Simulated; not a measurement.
Input file for the program:

Input:
```yaml
crystal:
  lattice:
    - [3.2067690026, 0.0, 0.0]
    - [-1.6033845013, 2.7771434204, 0.0]
    - [0.0, 0.0, 3.1736083076]
  atoms:
    - { symbol: Mo, position: [0.0, 0.0, 0.0] }
    - { symbol: P, position: [0.3333333333, 0.6666666667, 0.5] }
kpoints:
  mp_grid: { grid: [15, 15, 13] }
  band_path:
    path:
      - [[0.0, 0.0, 0.0], [0.5, 0.0, 0.0], [0.3333333333, 0.3333333333, 0.0], [0.0, 0.0, 0.0], [0.0, 0.0, 0.5], [0.5, 0.0, 0.5], [0.3333333333, 0.3333333333, 0.5], [0.0, 0.0, 0.5]]  # Γ-M-K-Γ-A-L-H-A
      - [[0.5, 0.0, 0.5], [0.5, 0.0, 0.0]]  # L-M
      - [[0.3333333333, 0.3333333333, 0.5], [0.3333333333, 0.3333333333, 0.0]]  # H-K
    npoints: 12
basis: { xc_grid: 2 }
hamiltonian:
  xc: pbesol
  pseudopotentials: { paw: { folder: ./paw }, kind: paw }
scf:
  n_extra_bands: 8
  convergence: { dr2_threshold: 0.0000000001 }
  occupations: { method: gaussian, width: 0.05 }
checkpoint: { write: metal.run }
output:
  forces: true
  stress: true
  eigenvalues: true
  cutoff_correction: 700 eV
  dos:
    e_range: [-15.0, 12.0]
    de: 0.05
    nscf_kmesh: { grid: [22, 22, 20] }
    projected: { site_lists: { cell: [Mo, P] } }
```

Output (shortened):

```
Pseudopotential: Mo, paw, valence charge 14
Pseudopotential: P, paw, valence charge 5
Functional definition: PBEsol
Crystal: 2 atoms, lattice volume = 28.263 Å³
Basis set: ecut = 420 eV, 551 PW (Γ), exchange–correlation on 48×48×48 points (8 copies of the dense FFT grid, shifted against one another)
Bands: 18, of which v1, the nominal top of the filled ones, is band 10 counted from 1 (9 counted from 0)
Symmetry: 12 space group operations
Space group: P-6m2 (ITA 187), of the structure as read, at distance tolerance 3.0e-5 Å
k-points: 189 of 2925 (time reversal used)
SCF iter   1: F=—  HF=-5640.065063 eV  |F-HF|=—  |Δ(HF+E_count)|=         —  Δρ=9.61e-2  dr2=3.69e0  ethr=3.10e-3  ⟨swp⟩=6.0  Hψ=19335  notcnv=0  defer=51
preconditioner: auto → none
SCF iter   2: F=—  HF=-5639.549993 eV  |F-HF|=—  |Δ(HF+E_count)|=   5.15e-1  Δρ=6.75e-2  dr2=1.89e0  ethr=3.10e-3  ⟨swp⟩=2.0  Hψ=5979  notcnv=0  defer=501
SCF iter   3: F=—  HF=-5639.066039 eV  |F-HF|=—  |Δ(HF+E_count)|=   4.84e-1  Δρ=4.15e-3  dr2=2.99e-3  ethr=3.10e-3  ⟨swp⟩=3.2  Hψ=5704  notcnv=0  defer=501
SCF iter   4: F=—  HF=-5639.066372 eV  |F-HF|=—  |Δ(HF+E_count)|=   3.33e-4  Δρ=9.36e-4  dr2=2.00e-4  ethr=1.58e-5  ⟨swp⟩=2.7  Hψ=6834  notcnv=0  defer=501
SCF iter   5: F=—  HF=-5639.066337 eV  |F-HF|=—  |Δ(HF+E_count)|=   3.54e-5  Δρ=2.07e-4  dr2=7.41e-6  ethr=1.05e-6  ⟨swp⟩=2.9  Hψ=4859  notcnv=0  defer=501
SCF iter   6: F=—  HF=-5639.066340 eV  |F-HF|=—  |Δ(HF+E_count)|=   3.85e-6  Δρ=3.15e-5  dr2=9.68e-8  ethr=3.90e-8  ⟨swp⟩=2.4  Hψ=4358  notcnv=0  defer=501
SCF iter   7: F=—  HF=-5639.066340 eV  |F-HF|=—  |Δ(HF+E_count)|=   2.67e-8  Δρ=4.62e-6  dr2=1.77e-9  ethr=5.09e-10  ⟨swp⟩=2.7  Hψ=4522  notcnv=0  defer=501
SCF iter   8: F=-5639.066340 eV  HF=-5639.066340 eV  |F-HF|=0.00e0  |Δ(HF+E_count)|=  9.53e-10  Δρ=3.33e-7  dr2=9.71e-12  ethr=1.00e-12  ⟨swp⟩=10.6  Hψ=15846  notcnv=0
SCF 1 converged in 8 iterations: F = -5639.066340 eV  dr2 = 9.71e-12
NSCF: frozen V_eff on 111 k-points
NSCF: frozen V_eff on 572 k-points
SCF converged after 8 iterations
Free energy (F): -5639.066340 eV
Harris-Foulkes:  -5639.066340 eV  (|F-HF|=0.00e0)
Internal energy: -5639.065077 eV  (E = F + TS)
E sigma→0 (E₀):  -5639.065709 eV
Entropy (-TS):   -0.001263 eV (-0.632 meV/atom)
Estimated correction to a cutoff of 700 eV: -0.001133 eV
Fermi energy:    17.437243 eV
--- Per-component energies (eV) ---
  E_band       = -59.017121
  E_kinetic    = 497.107639
  E_local      = -998.569258  (includes V_loc(G=0)·N_el)
  E_nonlocal   = 182.884885
  E_hartree    = 356.136118
  E_xc         = -250.046709
  E_vxc        = -283.828659  (∫ρ·V_xc dr)
  E_paw        = -3697.903178  (= ΣΔE_a)
  E_vpaw       = -168.884050  (= ΣTr[D̂ρ^β])
  E_aug_tail   = 0.000046  (compensation charges beyond the density's cutoff)
  E_ewald      = -1728.930017
  E_core_change = 0.255396  (= ΣΔE_core)
  E_smearing   = -0.001263  (= −TS)
  E_closure    = 0.000000  (closes the sum)
  Σ components = -5639.066340   (vs F -5639.066340, Δ=0.00e0)
  [band-id]    e_kinetic+e_local+e_nonlocal+2·e_hartree+e_vxc+e_vpaw+e_augmentation_tail = -59.017162   (vs E_band -59.017121, Δ=-4.08e-5)
--- Forces (eV/Å), atoms counted from 1 ---
  atom   1  Mo     0.00000000     0.00000000     0.00000000
  atom   2  P      0.00000000     0.00000000     0.00000000
  max |Σ_I F_I| component: 2.96e-16 eV/Å
--- Stress (GPa, compression-positive) ---
       -0.004506       0.000000       0.000000
        0.000000      -0.004506       0.000000
        0.000000       0.000000       0.003220
  P = ⅓ Tr σ = -0.0019 GPa (-0.019 kbar)
--- Band table (eV; the first three rows and the last of 189) ---
  k-point 0: bands = ["-43.6419", "-17.8184", "-17.6076", "-17.6076", "3.4277", "13.1371", "14.0870", "14.0870", "16.7782", "17.7383", "17.7383", "21.6693", "21.6693", "22.9927", "26.4307", "26.4307", "26.5371", "31.0808"]
  k-point 1: bands = ["-43.6407", "-17.8370", "-17.6060", "-17.6060", "3.5269", "13.0282", "14.1332", "14.1332", "16.7217", "17.4819", "17.4819", "21.8786", "21.8786", "23.0723", "26.3049", "26.3049", "26.9192", "31.4301"]
  k-point 2: bands = ["-43.6372", "-17.8883", "-17.6015", "-17.6015", "3.8162", "12.6402", "14.2646", "14.2646", "16.7227", "16.9185", "16.9185", "22.1319", "22.1319", "23.2951", "26.3150", "26.3150", "27.9084", "32.2340"]
  k-point 188: bands = ["-43.5815", "-18.0374", "-17.8361", "-17.8035", "6.5941", "10.4603", "11.6981", "14.1333", "16.0665", "19.0138", "20.8578", "21.8054", "21.8253", "22.1994", "23.3134", "28.3663", "28.6029", "32.2069"]
```

Cost: around 19 core-seconds (rough) on shared cores.

The PBEsol relaxation kept the symmetry of its start; of distortions, only those at the zone centre were tested. The run is not spin-polarised. Scalar-relativistic: spin–orbit coupling is off unless named, which matters more the heavier the elements.

Potentials: the earlier of the program's two PAW sets. The files were generated under PBE; for other functionals the program regenerates the frozen cores, and for LDA and PBEsol the local potential too.

The program is a plane-wave DFT code.
